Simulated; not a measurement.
Na2Se (anti-fluorite)

```yaml
crystal:
  lattice:
    - [0.00000, 3.32212, 3.32212]
    - [3.32212, 0.00000, 3.32212]
    - [3.32212, 3.32212, 0.00000]
  atoms:
    - { symbol: Na, position: [0.25000, 0.25000, 0.25000] }
    - { symbol: Na, position: [0.75000, 0.75000, 0.75000] }
    - { symbol: Se, position: [0.00000, 0.00000, 0.00000] }
```

The slice is a {111} plane (indices of the conventional cell) through the point (0.250, 0.250, 0.250) (fractional), spanned by u = [100] and v = [-1 2 0] in vectors of this cell: u (4.70 Å) and v (8.14 Å, at 90° to u). It covers one period; positions are fractions (u, v).

These are LDA (plane waves to 420 eV, PAW, scalar-relativistic) values and carry that method's errors. k mesh 9×9×9. These are valence fields of a PAW run, semicore shells included where kept as valence: close to a nucleus they are smooth pseudo fields. Na2Se was relaxed with its symmetry unable to fall.

### Question
Sketch the electrostatic potential energy of an electron, from the cell's mean on this plane as a map.

### Answer
```
|xxxxxx**%%%%%%%%%%**xxxx|
|xxxx++%%##++::++##%%++xx|
|**##%%%%**  xx  **%%%%##|
|%%%%@@@@##..xx..##@@@@%%|
|@@@@@@@@%%**++**%%@@@@@@|
|@@@@@@@@@@%%%%%%@@@@@@@@|
|@@@@@@@@%%##**##%%@@@@@@|
|@@@@@@##++xxxxxx++##@@@@|
|@@@@%%**xxxxxxxxxx**%%@@|
|@@@@%%**xxxxxxxxxx**%%@@|
|%%%%%%**xxxxxxxxxx**%%%%|
|::++##%%++xxxxxx++%%##++|
|xx  **%%%%##**##%%%%**  |
|xx..##@@@@%%%%%%@@@@##..|
|++**%%@@@@@@@@@@@@@@%%**|
|%%%%@@@@@@@@@@@@@@@@@@%%|
|**##%%@@@@@@@@@@@@@@%%##|
|xxxx++##@@@@@@@@@@##++xx|
|xxxxxx**%%@@@@@@%%**xxxx|
|xxxxxx**%%@@@@@@%%**xxxx|
```
Scale: ten equal steps from -4.00 (start of ' ') to 4.95 (end of '@'), in the order ' .:-=+*#%@'. Values: electrostatic potential energy of an electron, from the cell's mean, in eV. The map has 12 points along u (two characters each, u = 0 at the left) and 20 along v (v = 0 in the bottom row). Points within 1 Å of a nucleus are blanked (x), as the pseudised field means little there. Values under -4 eV are set to -4. The zero, the cell's mean, hangs on the PAW cores.
